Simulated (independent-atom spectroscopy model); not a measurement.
k-ratios are calculated against notional pure-element standards by Monte Carlo with 8000 tracks; absorption is included, secondary fluorescence is not, and H to Be give no line.

Task: At 15 keV and take-off angle 40° a compound of density 9.437 g/cm³ gives the k-ratios Ge Lα 0.279, Pd Lα 0.549. It holds only these elements. What is its simplest formula?

Result: The composition follows by iterating the matrix correction: GePd, with mass fractions Ge 40.6 %, Pd 59.4 %. The matrix corrections, mass fraction over k-ratio, are Ge 1.45, Pd 1.08; the escaping fractions of the generated X-rays are Ge 0.48, Pd 0.83.

Run: 0.57 s of CPU time on 1 thread of Intel(R) Xeon(R) Processor @ 2.60GHz (shared host), peak memory 0.87 GiB. The time includes the standards where they had not yet been cached.
